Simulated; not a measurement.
Si₂Mo in space group Fddd (No. 70; Si on 16f, Mo on 8a) at seven volumes, DFT-PBEsol with PAW potentials, shape and atoms relaxed at each. One row is withheld.

| V (Å³/atom) | P (GPa) |
|---|---|
| 12.039 | 25.25 |
| 12.436 | 15.40 |
| 12.833 | 7.05 |
| 13.229 | 0.00 |
| 13.626 | -5.92 |
| 14.023 | -10.77 |
| 14.420 | ? |

Question: Fit the shown pressures and predict the withheld one.

Answer: Third-order Birch–Murnaghan: P = (3/2)B₀(x^(7/2) − x^(5/2))[1 + (3/4)(B′ − 4)(x − 1)] with x = (V₀/V)^(2/3). Least squares on the six rows gives V₀ = 13.231 Å³/atom, B₀ = 213.7 GPa, B′ = 4.76. At V = 14.420, x = 0.9442 and P = -14.99 GPa. The run itself gave -14.48 GPa.

The start of the workflow was typed in or built on a structure type; neither database checked (COD, Materials Project) lists it. It is not the phase usual at ambient conditions (space group No. 139). Symmetry was held in the PBEsol relaxation; whether a distortion lowers the energy is not shown. No spin polarisation was allowed.

Potentials: the earlier of the program's two PAW sets. The files were generated under PBE; for other functionals the program regenerates the frozen cores, and for LDA and PBEsol the local potential too.
